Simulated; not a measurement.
Input file for the unnamed code:

Unnamed-code input:
```yaml
crystal:
  lattice:
    - [3.2974390502, 2.083074331, 0.0]
    - [-3.2974390502, 2.083074331, 0.0]
    - [-2.1067415773, 0.0, 7.0215364046]
  atoms:
    - { symbol: Ca, position: [0.8227842596, 0.8227842596, 0.75] }
    - { symbol: Ca, position: [0.1772157404, 0.1772157404, 0.25] }
    - { symbol: C, position: [0.1425044172, 0.5769314032, 0.5592740919] }
    - { symbol: C, position: [0.8574955828, 0.4230685968, 0.4407259081] }
    - { symbol: C, position: [0.5769314032, 0.1425044172, 0.9407259081] }
    - { symbol: C, position: [0.4230685968, 0.8574955828, 0.0592740919] }
kpoints:
  mp_grid: { grid: [8, 8, 4] }
  band_path:
    path:
      - [[0.0, 0.0, 0.0], [0.3587506956, 0.3587506956, 0.0]]  # Γ-C
      - [[-0.3587506956, 0.6412493044, 0.0], [-0.5, 0.5, 0.0], [0.0, 0.0, 0.0], [-0.5, 0.5, 0.5], [-0.3306349423, 0.6693650577, 0.5]]  # C_2-Y_2-Γ-M_2-D
      - [[0.3306349423, 0.3306349423, 0.5], [0.0, 0.0, 0.5], [0.0, 0.0, 0.0]]  # D_2-A-Γ
      - [[0.0, 0.5, 0.5], [0.0, 0.0, 0.0], [0.0, 0.5, 0.0]]  # L_2-Γ-V_2
      - [VBM, CBM]
    npoints: 12
hamiltonian:
  xc: r2scan
  pseudopotentials: { kind: paw }
scf:
  n_extra_bands: 12
  convergence: { dr2_threshold: 0.0000000001 }
  occupations: { method: fixed }
checkpoint: { write: static.run }
output:
  forces: true
  stress: true
  eigenvalues: true
  cutoff_correction: 700 eV
  dos:
    e_range: [-15.0, 12.0]
    de: 0.05
    nscf_kmesh: { grid: [12, 12, 6] }
    projected: { site_lists: { cell: [C, Ca] } }
```

Output (shortened):

```
Pseudopotentials: kind: paw
Pseudopotential: Ca, paw, valence charge 10
Pseudopotential: C, paw, valence charge 4
Functional definition: r2SCAN
Crystal: 6 atoms, lattice volume = 96.459 Å³
Basis set: ecut = 500 eV, 2445 PW (Γ), exchange–correlation on 120×120×216 points (64 copies of the dense FFT grid, shifted against one another)
Bands: 30, of which v1, the nominal top of the filled ones, is band 18 counted from 1 (17 counted from 0)
Symmetry: 4 space group operations
Space group: C2/c (ITA 15), of the structure as read, at distance tolerance 4.6e-5 Å
k-points: 78 of 256
PAW frozen core: Ca, regenerated for the run's functional
PAW frozen core: C, regenerated for the run's functional
Initial wavefunctions: pseudopotential atomic-orbital guess
Eigensolver: davidson
Functional: x = r2scan, c = r2scan; τ floored in thin density (d = 2e-4 eV/Å³)
SCF iter   1: F=—  HF=-4650.836791 eV  |F-HF|=—  |Δ(HF+E_count)|=         —  Δρ=5.96e-3  dr2=2.57e-2  dr2_τ=6.56e-1  ethr=1.77e-3  ⟨swp⟩=4.1  Hψ=9133  notcnv=0  defer=691
all-band conjugate gradients solve this SCF's bands
preconditioner: auto → Resta (q_TF=auto, 2.315 Å⁻¹)
SCF iter   2: F=—  HF=-4650.885107 eV  |F-HF|=—  |Δ(HF+E_count)|=   4.83e-2  Δρ=3.45e-3  dr2=6.55e-3  dr2_τ=2.61e-4  ethr=7.14e-5  ⟨swp⟩=2.6  Hψ=4427  notcnv=0  defer=774
SCF iter   3: F=—  HF=-4650.880162 eV  |F-HF|=—  |Δ(HF+E_count)|=   4.94e-3  Δρ=4.99e-4  dr2=2.59e-4  dr2_τ=6.37e-5  ethr=1.82e-5  ⟨swp⟩=2.6  Hψ=3248  notcnv=0  defer=780
SCF iter   4: F=—  HF=-4650.880143 eV  |F-HF|=—  |Δ(HF+E_count)|=   1.90e-5  Δρ=1.53e-4  dr2=1.72e-5  dr2_τ=3.65e-6  ethr=7.18e-7  ⟨swp⟩=2.1  Hψ=2771  notcnv=0  defer=780
SCF iter   5: F=—  HF=-4650.880155 eV  |F-HF|=—  |Δ(HF+E_count)|=   1.13e-5  Δρ=3.64e-5  dr2=1.02e-6  dr2_τ=1.30e-7  ethr=4.78e-8  ⟨swp⟩=2.5  Hψ=3118  notcnv=0  defer=708
SCF iter   6: F=—  HF=-4650.880155 eV  |F-HF|=—  |Δ(HF+E_count)|=   6.16e-7  Δρ=5.59e-6  dr2=3.09e-8  dr2_τ=2.79e-9  ethr=2.82e-9  ⟨swp⟩=2.5  Hψ=3457  notcnv=0  defer=663
SCF iter   7: F=—  HF=-4650.880155 eV  |F-HF|=—  |Δ(HF+E_count)|=   2.08e-8  Δρ=1.28e-6  dr2=1.18e-9  dr2_τ=1.42e-10  ethr=8.59e-11  ⟨swp⟩=2.7  Hψ=3318  notcnv=0  defer=663
SCF iter   8: F=-4650.880155 eV  HF=-4650.880155 eV  |F-HF|=2.09e-11  |Δ(HF+E_count)|=  5.69e-10  Δρ=3.29e-7  dr2=6.21e-11  dr2_τ=1.27e-11  ethr=1.00e-12  ⟨swp⟩=13.2  Hψ=16932  notcnv=0
SCF 1 converged in 8 iterations: F = -4650.880155 eV  dr2 = 6.21e-11
NSCF: frozen V_eff on 68 k-points
NSCF: frozen V_eff on 68 k-points
NSCF: frozen V_eff on 68 k-points
NSCF: frozen V_eff on 68 k-points
NSCF: frozen V_eff on 52 k-points
NSCF: frozen V_eff on 11 k-points
NSCF: frozen V_eff on 12 k-points
NSCF: frozen V_eff on 11 k-points
NSCF: frozen V_eff on 19 k-points
NSCF: frozen V_eff on 2 k-points
NSCF: frozen V_eff on 7 k-points
NSCF: frozen V_eff on 7 k-points
NSCF: frozen V_eff on 6 k-points
NSCF: frozen V_eff on 125 k-points
NSCF: frozen V_eff on 242 k-points
SCF converged after 8 iterations
Free energy (F): -4650.880155 eV
Harris-Foulkes:  -4650.880155 eV  (|F-HF|=2.09e-11)
Internal energy: -4650.880155 eV  (E = F + TS)
E sigma→0 (E₀):  -4650.880155 eV
Estimated correction to a cutoff of 700 eV: -0.009897 eV
Fermi energy:    4.130419 eV
--- Per-component energies (eV) ---
  E_band       = -331.986567
  E_kinetic    = 901.830450
  E_local      = -1926.244802  (includes V_loc(G=0)·N_el)
  E_nonlocal   = 237.105027
  E_hartree    = 604.963066
  E_xc         = -460.113627
  E_vxc        = -645.146582  (∫ρ·V_xc dr)
  E_paw        = -2129.354556  (= ΣΔE_a)
  E_vpaw       = -147.056823  (= ΣTr[D̂ρ^β])
  E_aug_tail   = 0.000005  (compensation charges beyond the density's cutoff)
  E_vtau       = 37.600082  (kinetic-family band-sum trace: ∫τ·v_τ [+ j·A + Jᵃ·Aᵃ] dr)
  E_ewald      = -1878.525293
  E_core_change = -0.540426  (= ΣΔE_core)
  E_smearing   =  0.000000  (= −TS)
  E_closure    = 0.000000  (closes the sum)
  Σ components = -4650.880155   (vs F -4650.880155, Δ=0.00e0)
  [band-id]    e_kinetic+e_local+e_nonlocal+2·e_hartree+e_vxc+e_vpaw+e_augmentation_tail+e_vtau = -331.986512   (vs E_band -331.986567, Δ=5.49e-5)
--- Forces (eV/Å), atoms counted from 1 ---
  atom   1  Ca     0.00000000     0.00109622     0.00000000
  atom   2  Ca     0.00000000    -0.00109622     0.00000000
  atom   3  C     -0.00047762     0.00022283     0.00070747
  atom   4  C      0.00047762    -0.00022283    -0.00070747
  atom   5  C      0.00047762     0.00022283    -0.00070747
  atom   6  C     -0.00047762    -0.00022283     0.00070747
  max |Σ_I F_I| component: 2.17e-19 eV/Å
--- Stress (GPa, compression-positive) ---
       -0.010564       0.000000       0.006552
        0.000000       0.002477       0.000000
        0.006552       0.000000      -0.001680
  P = ⅓ Tr σ = -0.0033 GPa (-0.033 kbar)
  The stress holds the Pulay correction. Without it, at fixed plane waves, as pw.x and ABINIT print it: P = -0.0303 GPa
  The stress includes an estimate of the error left by incomplete SCF convergence (largest component -0.0001 GPa).
--- Band table (eV; the first three rows and the last of 78) ---
  k-point 0: bands = ["-35.8566", "-35.8492", "-16.1316", "-15.9974", "-15.9389", "-15.9314", "-15.9260", "-15.9254", "-8.9547", "-8.5675", "-0.1263", "1.5588", "2.1699", "3.0552", "3.2812", "3.3337", "3.5792", "3.8324", "7.7783", "8.6209", "8.9329", "9.6084", "10.5162", "11.0629", "11.3591", "11.3910", "11.7518", "12.7981", "13.0023", "13.0085"]
  k-point 1: bands = ["-35.8556", "-35.8503", "-16.1118", "-16.0164", "-15.9386", "-15.9311", "-15.9280", "-15.9257", "-8.8995", "-8.6259", "0.0584", "1.1959", "2.2600", "2.9160", "3.1786", "3.5742", "3.7026", "3.8038", "7.9435", "8.8343", "8.9491", "9.2295", "10.5360", "11.0549", "11.1135", "11.3977", "12.1125", "12.2295", "12.3911", "13.5216"]
  k-point 2: bands = ["-35.8529", "-35.8529", "-16.0639", "-16.0639", "-15.9362", "-15.9362", "-15.9263", "-15.9263", "-8.7642", "-8.7642", "0.5572", "0.5572", "2.5261", "2.5261", "3.4111", "3.4111", "3.8541", "3.8541", "8.4204", "8.4204", "9.1352", "9.1352", "10.6119", "10.6119", "11.3325", "11.3325", "11.8034", "11.8034", "13.2082", "13.2082"]
  k-point 77: bands = ["-35.8420", "-35.8420", "-16.0989", "-16.0989", "-16.0064", "-16.0064", "-15.9655", "-15.9655", "-8.5582", "-8.5582", "0.8235", "0.8235", "1.7683", "1.7683", "2.8894", "2.8894", "3.5581", "3.5581", "7.8520", "7.8520", "10.3804", "10.3804", "11.7150", "11.7150", "12.1967", "12.1967", "12.4996", "12.4996", "13.6596", "13.6596"]
  band table: 30 of 30 bands, residual norms ≤ 1.0e-3 eV
```

Cost: around 2.8 core-minutes (rough) on shared cores.

The workflow started from a Materials Project entry (that database holds measured and hypothetical structures alike); the Crystallography Open Database copy checked does not list it. COD files the formula under space group No. 2, so this cell is another polymorph or a model. Its standing as an ambient phase is unchecked. The cell was relaxed with r²SCAN under the symmetry of its start; whether a distortion lowers the energy is not shown.

Potentials: the later of the program's two PAW sets.

The unnamed code is a plane-wave DFT program.
